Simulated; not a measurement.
Simulated powder pattern, Co Kα, λ = 1.79026 Å (kinematic, ideal powder, no thermal factors, no anomalous dispersion; the 30 strongest lines at most, above 1 %, up to 2θ = 90°):

```csv
2θ (°),I/Imax (%)
25.64,26
26.01,4.4
36.58,35
36.85,100
45.44,25
52.70,25
53.50,12
59.50,5.8
59.69,2.7
60.24,5.6
66.03,36
66.56,13
77.76,7.7
78.41,15
83.48,1.2
83.64,1.4
84.13,4.9
89.14,6.5
89.30,8.6
```

The pattern belongs to a structure relaxed with DFT-r²SCAN with PAW potentials.

**Question.** Which of these materials gives this?
A) NiO, nearly rock salt
B) SnO, zinc blende
C) MgO, rock salt
D) BaTiHO2, P4/mmm (Ba on 1d, Ti on 1a, O on 2f, H on 1b)

**Answer.** D, BaTiHO2, P4/mmm (Ba on 1d, Ti on 1a, O on 2f, H on 1b)

**Question.** Give the lattice parameters.

**Answer.** a = 4.034 Å, c = 3.977 Å.

The start of the workflow was typed in or built on a structure type; neither database checked (COD, Materials Project) lists it. Whether it is the stable phase at ambient conditions was not checked. The r²SCAN relaxation kept the symmetry of its start; its stability against distortions is not shown here. Spin order of the final state: ferromagnetic, the only order run, not a proven ground state. The cell computed holds one magnetic atom, so no antiferromagnetic order was within reach. Other orbital occupations within this spin state were not tried. No Hubbard U is applied. Scalar-relativistic: spin–orbit coupling is off unless named, which matters more the heavier the elements.

Potentials: the earlier of the program's two PAW sets. The files were generated under PBE; for other functionals the program regenerates the frozen cores, and for LDA and PBEsol the local potential too.
